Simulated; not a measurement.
CaF2 (fluorite)

```
CaF2
1.0
    0.00000     2.75548     2.75548
    2.75548     0.00000     2.75548
    2.75548     2.75548     0.00000
Ca F
1 2
Direct
  0.00000   0.00000   0.00000
  0.75000   0.75000   0.75000
  0.25000   0.25000   0.25000
```

Two modes at Γ (DFPT: 306 cm⁻¹ and 228 cm⁻¹) are frozen in together at fixed cell: atom i moves by Q₁·u₁ + Q₂·u₂.

```
atom                      u₁                      u₂
----  ----------------------  ----------------------
Ca1    (0.000, 0.000, 0.000)   (0.000, 0.000, 0.948)
F2     (0.000, 0.000, 1.000)  (0.000, 0.000, -1.000)
F3    (0.000, 0.000, -1.000)  (0.000, 0.000, -1.000)
```

These are PBE (plane waves to 420 eV, PAW, scalar-relativistic) values and carry that method's errors. k mesh 7×7×7 (Γ-centred), Fermi-Dirac smearing 0.05 eV. Compression counts positive. CaF2 was relaxed with its symmetry unable to fall. The relaxation of CaF2 began in Pca2_1 and ended in this group.

Changes of P (GPa) from the point Q₁ = 0.000 Å, Q₂ = 0.000 Å when one coordinate moves alone (two changes are said to add if the coupling is within 5 % of the smaller one, nearly so within 20 %):

```json
[
 {"point": "Q₁ = 0.000 Å, Q₂ = -0.162 Å", "change": "3.575"},
 {"point": "Q₁ = 0.000 Å, Q₂ = -0.108 Å", "change": "1.602"},
 {"point": "Q₁ = 0.000 Å, Q₂ = -0.054 Å", "change": "0.402"},
 {"point": "Q₁ = -0.090 Å, Q₂ = 0.000 Å", "change": "0.504"},
 {"point": "Q₁ = -0.060 Å, Q₂ = 0.000 Å", "change": "0.222"},
 {"point": "Q₁ = -0.030 Å, Q₂ = 0.000 Å", "change": "0.055"},
 {"point": "Q₁ = 0.030 Å, Q₂ = 0.000 Å", "change": "0.055"},
 {"point": "Q₁ = 0.060 Å, Q₂ = 0.000 Å", "change": "0.222"},
 {"point": "Q₁ = 0.090 Å, Q₂ = 0.000 Å", "change": "0.504"},
 {"point": "Q₁ = 0.000 Å, Q₂ = 0.054 Å", "change": "0.402"},
 {"point": "Q₁ = 0.000 Å, Q₂ = 0.108 Å", "change": "1.602"},
 {"point": "Q₁ = 0.000 Å, Q₂ = 0.162 Å", "change": "3.575"}
]
```

Q: Do the two effects add at Q₁ = 0.090 Å, Q₂ = -0.108 Å? Give the computed change.

A: The sum of the single changes is 0.504 + (1.602) = 2.106; the calculation gives 2.084, so they add (within 5 % of the smaller single change).

Q: What is the change at Q₁ = 0.090 Å, Q₂ = -0.162 Å, where both move, and how far is it from the sum?

A: The sum of the single changes is 0.504 + (3.575) = 4.079; the calculation gives 4.032, so the coupling contributes -0.047 (under 20 % of the smaller single change, nearly additive).

(For displaced atoms, the force is minus the slope of the energy, and its curvature is a force constant, which sets phonon frequencies.)
